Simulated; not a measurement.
# CdSe with a Cd vacancy: which input changes reach the field gradients?

Cell: a supercell of CdSe (wurtzite type, P6_3mc) built from an entry of the Crystallography Open Database (COD) (the entry's cell lengths or inner coordinates differ somewhat from later room-temperature determinations), with all atoms left at the host's positions.

```
Cd Se
1.0
     8.60000    0.00000    0.00000
    -4.30000    7.44782    0.00000
     0.00000    0.00000   14.04000
Cd Se
15 16
Direct
  0.16667 0.33333 0.50000
  0.16667 0.83333 0.00000
  0.16667 0.83333 0.50000
  0.66667 0.33333 0.00000
  0.66667 0.33333 0.50000
  0.66667 0.83333 0.00000
  0.66667 0.83333 0.50000
  0.33333 0.16667 0.25000
  0.33333 0.16667 0.75000
  0.33333 0.66667 0.25000
  0.33333 0.66667 0.75000
  0.83333 0.16667 0.25000
  0.83333 0.16667 0.75000
  0.83333 0.66667 0.25000
  0.83333 0.66667 0.75000
  0.16667 0.33333 0.19250
  0.16667 0.33333 0.69250
  0.16667 0.83333 0.19250
  0.16667 0.83333 0.69250
  0.66667 0.33333 0.19250
  0.66667 0.33333 0.69250
  0.66667 0.83333 0.19250
  0.66667 0.83333 0.69250
  0.33333 0.16667 0.44250
  0.33333 0.16667 0.94250
  0.33333 0.66667 0.44250
  0.33333 0.66667 0.94250
  0.83333 0.16667 0.44250
  0.83333 0.16667 0.94250
  0.83333 0.66667 0.44250
  0.83333 0.66667 0.94250
```

Atom numbers follow the list; atoms alike are taken as one site, whose name carries the number of the first.

Reference run. Computed with an electronic-structure code: DFT, PBE, plane waves and PAW, scalar-relativistic, collinear spin, 420 eV cutoff, Γ-centred 3×3×2 k-points, Fermi–Dirac smearing 0.01 eV, cell charge -1. Start moments as typed (μB): 0 0 0 0 0 0 0 0 0 0 0 0 0 0 0 0.5 0 0 0 0 0 0 0 0 0.5 0 0.5 0 0.5 0 0 by atom.

It gives V_zz (10²¹ V/m²) Se16 -18.58 (η 0.00), Cd8 4.25 (η 0.74), among others. Each of these runs changes the input as listed (caps on SCF iterations aside):

A. kpoints.mp_grid.grid: [3, 3, 2] → [1, 1, 1]; scf.eigensolver.kind: not typed → davidson
B. kpoints.mp_grid.grid: [3, 3, 2] → [2, 2, 1]

Task: How does each run end, and how far do the gradients move?

Result: 

```csv
run,Se16 V_zz (η),Cd8 V_zz (η),"largest change of a gradient tensor, all atoms",note
A,-0.75 (0.00),7.15 (0.48),17.83,converged; mesh coarser than the reference's; absolute moment 0.9 → 1.1 μB
B,-17.50 (0.00),4.36 (0.72),2.76,converged; mesh coarser than the reference's; absolute moment 0.9 → 0.0 μB
```

Run A moves them most, on Se16 (V_zz from -18.58 to -0.75); against its own size the tensor moves most on Se31 among sites above 0.3 (by 10.54, V_zz from -0.60 to 9.94).

On the reference run: The defect repeats with the cell of 31 atoms, so it feels its images: sites between two images don't show the values beside a lone defect, and zeros or small values of η there can come from the images' arrangement. Cd and Se carry a gradient in the pure host already, so the values there aren't the defect's effect alone. A uniform background compensates the cell's charge. The defect cell has no gap above 0.1 eV on its mesh, so the values can hang on the smearing and the k-mesh. Without spin–orbit coupling (the program notes it for Cd) the gradients can shift by some per cent, and by up to a factor of two, as the program warns. The neighbours have not yet relaxed around the defect (largest force 0.69 eV/Å), so a real crystal will differ.

Timing: 3 timed runs behind this (inputs of 31 atoms) took 46 s to 5.8 min of wall time each, on 4 threads of Arm Neoverse V1. Launch command: `dft run input.yaml --threads 4 --pin off --max-ram 10240MiB --backend cpu --events-out ev --progress --plain --runs-dir out`. The machines were shared, and the program was a development build.
